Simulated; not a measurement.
# Structure search for LuFeN2

Theory: DFT PBE, scalar-relativistic, plane waves, PAW. All cells share a 420 eV cutoff and Γ-centred k meshes spaced at most about 0.3 Å⁻¹ (about 0.25 or finer for metals, 2π included). Spin is collinear in cells that carry moments; the others ran without spin or lost their moments.

Energies over the elements count from the elements' standard structures at the same level (N₂ as a molecule), with no fitted energy shifts.

Temperature and zero-point effects are left out. Larger cells and other orderings weren't all tried, so the list isn't exhaustive. The magnetic state reached may not be the lowest.

Invented guesses were relaxed alike, and ends that match in structure, energy and magnetic state were merged. ΔE counts from the first row. Coordination counts N atoms around Fe and Lu (those within 1.25 times the shortest such distance or 1.15 times the sum of covalent radii). The ends were matched against large subsets of the Crystallography Open Database and the Materials Project, so a missing match doesn't prove that a structure is unreported.

```
#          reached from  type and space group  atoms  Å³/atom  coordination  ΔE (meV/atom)  gap on mesh (eV)           moments  in databases
1  BaCuO2 type (P4/mmm)      P4/mmm (No. 123)      4     11.1    Lu 8, Fe 4              0              0.00  parallel, 1.8 μB      no match
2  BaCuO2 type (P4/mmm)      P4/mmm (No. 123)      4     10.9    Lu 8, Fe 4             60              0.00              none      no match
3           random cell        R-3m (No. 166)      4     10.3    Lu 6, Fe 6             72              0.00  parallel, 0.9 μB      no match
4    NaCuO2 type (C2/m)         C2/m (No. 12)      4     11.5    Lu 6, Fe 4             94              0.00  parallel, 2.4 μB      no match
```

The lowest: Space group P4/mmm (No. 123), tetragonal, a = 3.753 Å, c = 3.160 Å. Lu is surrounded by 8 N at 2.45 Å and 8 Fe at 3.09 Å; Fe has 4 N at 1.88 Å and 8 Lu at 3.09 Å; N has 2 Fe at 1.88 Å and 4 Lu at 2.45 Å. Its energy over the elements is −0.74 eV/atom. Whether it is stable depends on the other phases of the system, which aren't compared here. An observed structure of this formula, if there is one, may be missing.

Space group P4/mmm (No. 123). a = 3.753 Å, b = 3.753 Å, c = 3.160 Å, α = 90.00°, β = 90.00°, γ = 90.00°
| atom | site | symmetry | x | y | z |
| --- | --- | --- | --- | --- | --- |
| Lu | 1d | 4/mmm | 0.5000 | 0.5000 | 0.5000 |
| Fe | 1a | 4/mmm | 0.0000 | 0.0000 | 0.0000 |
| N | 2f | mmm. | 0.5000 | 0.0000 | 0.0000 |

The second: Space group P4/mmm (No. 123), tetragonal, a = 3.710 Å, c = 3.179 Å. Lu has 8 N at 2.44 Å and 8 Fe at 3.07 Å; around Fe lie 4 N at 1.86 Å and 8 Lu at 3.07 Å; N is surrounded by 2 Fe at 1.86 Å and 4 Lu at 2.44 Å. Counting N atoms around Fe and Lu, the first and the second both have Lu 8, Fe 4. The first is the arrangement of the second with parallel moments up to 1.8 μB. Cells relaxed within their symmetry can be saddle points.

```cif
data_structure
_symmetry_space_group_name_H-M 'P4/mmm'
_symmetry_Int_Tables_number 123
_cell_length_a 3.7104
_cell_length_b 3.7104
_cell_length_c 3.1785
_cell_angle_alpha 90.000
_cell_angle_beta 90.000
_cell_angle_gamma 90.000
_cell_volume 43.76
loop_
_atom_site_label
_atom_site_type_symbol
_atom_site_symmetry_multiplicity
_atom_site_Wyckoff_symbol
_atom_site_fract_x
_atom_site_fract_y
_atom_site_fract_z
_atom_site_occupancy
Lu1 Lu 1 d 0.50000 0.50000 0.50000 1
Fe1 Fe 1 a 0.00000 0.00000 0.00000 1
N1 N 2 f 0.50000 0.00000 0.00000 1
```

Some structure types and database cells were kept out of the candidates from the start, so a known form may be missing.
